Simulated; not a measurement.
## Field gradients of SnC2S2N2 from run to run

Cell of run 1: a COD entry, atoms as given.

```cif
data_SnC2S2N2
_symmetry_space_group_name_H-M 'P-1'
_symmetry_Int_Tables_number 2
_cell_length_a 4.9240
_cell_length_b 5.6650
_cell_length_c 10.2420
_cell_angle_alpha 100.620
_cell_angle_beta 96.870
_cell_angle_gamma 93.330
loop_
_atom_site_label
_atom_site_type_symbol
_atom_site_symmetry_multiplicity
_atom_site_Wyckoff_symbol
_atom_site_fract_x
_atom_site_fract_y
_atom_site_fract_z
Sn Sn 2 i 0.1712 0.1862 0.7438
C3 C 2 i 0.8140 0.5970 0.6290
C5 C 2 i 0.2030 0.7470 0.0010
S7 S 2 i 0.7348 0.8602 0.5958
S9 S 2 i 0.3773 0.7159 0.8755
N11 N 2 i 0.0830 0.7750 0.0930
N13 N 2 i 0.8630 0.4130 0.6520
```

One atom of each set is listed.

Relaxed positions (PBE, cell held):

Sn (0.1732, 0.1932, 0.7426)
C3 (0.8107, 0.6024, 0.6259)
C5 (0.2011, 0.7501, 0.9979)
S7 (0.7358, 0.8637, 0.5932)
S9 (0.3737, 0.7186, 0.8710)
N11 (0.0840, 0.7761, 0.0930)
N13 (0.8549, 0.4103, 0.6488)

All runs are DFT with the program (plane waves and PAW, scalar-relativistic unless spin–orbit coupling is named, Γ-centred meshes, Fermi–Dirac smearing where given) in this cell.

Run 1: PBE, atoms as given; 420 eV, 6×5×3 k-points, smearing 0.02 eV.
Run 2: PBE, atoms relaxed; 420 eV, 6×5×3 k-points, smearing 0.02 eV.
Run 3: r2SCAN, at the relaxed atoms; 500 eV, 6×5×3 k-points, smearing 0.02 eV.

```tsv
run	Sn V_zz (η)	S7 V_zz (η)	N13 V_zz (η)
1	-15.30 (0.15)	21.1 (0.38)	-3.60 (0.34)
2	-13.80 (0.15)	19.61 (0.38)	-2.75 (0.49)
3	?	?	?
```

V_zz in 10²¹ V/m²; 3 of the 7 sets of like atoms are followed.

Problem. Estimate the row of run 3.

Solution. Sn: -14.88 (0.12); S7: 20.0 (0.37); N13: -2.75 (0.47). It lies nearest to run 2, from whose tensors on these sites it differs by 1.16 at most (largest principal value of the difference, on Sn). Taken one at a time, the positions of the atoms (as given or relaxed) move the tensors on these sites by up to 1.86 (largest principal value of the change, on Sn), the functional (r2SCAN with its higher cutoff) by 1.16 (Sn).

Without spin–orbit coupling (the program notes it for Sn) the gradients can shift by some per cent, and by up to a factor of two, as the program warns. The database entry as given showed forces above 3 eV/Å or a pressure above 30 GPa, though relaxing it moves no atom far. With these PAW files V_zz is typically within 2 to 3 % of all-electron values, but misses above 10 % occur on Sn. In runs 1, 3 the atoms aren't at the calculated equilibrium (largest force 4.4, 0.70 eV/Å).

Cost: 3 timed runs behind this (inputs of 14 atoms) took 73 s to 5.5 min of wall time each, on one thread of Arm Neoverse V2. Launch command: `dft run input.yaml --threads 1 --pin off --max-ram 3072MiB --backend cpu --events-out ev --progress --plain --runs-dir out`. The hosts were shared, so the times are rough. The program was a development build.
